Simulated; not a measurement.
Ni: computed property card

Ni:
```xyz
2
Lattice="0.0000 2.5496 2.5496 2.5496 0.0000 2.5496 2.5496 2.5496 0.0000" Properties=species:S:1:pos:R:3 pbc="T T T"
Ni     0.0000     0.0000     0.0000
Ni     1.2748     1.2748     1.2748
```
Starting moments (μB, in the order of the atoms Ni Ni): 0.8 0.8.

Space group Fd-3m (No. 227), diamond; conventional cell a = b = c = 5.099 Å, α = β = γ = 90.00°.

Method: PBE in a plane-wave PAW code. Structure relaxed to zero pressure with the same functional. Other levels are named where they apply.

Cell and energy:

| Quantity | Value |
|---|---|
| Volume per atom | 16.57 Å³ |
| Density | 5.88 g/cm³ |

Electronic structure:

| Quantity | Value |
|---|---|
| Electronic character | metallic (no gap) |
| Density of states at the Fermi level | 1.8 states/eV per atom (mean over ±0.08 eV) |

Magnetism:

| Quantity | Result |
|---|---|
| Magnetic order | ferromagnetic |
| Net moment | 0.81 μB per atom |

Mechanics:

| Property | Result |
|---|---|
| Bulk modulus (Birch–Murnaghan fit) | 90.9 GPa |
| Pressure derivative B′ | 4.8 |

The start of the workflow was typed in or built on a structure type; neither database checked (COD, Materials Project) lists it. It is not the phase usual at ambient conditions (space group No. 225). The cell was relaxed with PBE under the symmetry of its start; its stability against distortions is not shown here. Magnetic state: ferromagnetic, chosen from 4 collinear starts compared on coarse meshes (ties went to the first, and starts can fall back to one state), not a proven ground state.

Potentials: the later of the program's two PAW sets.
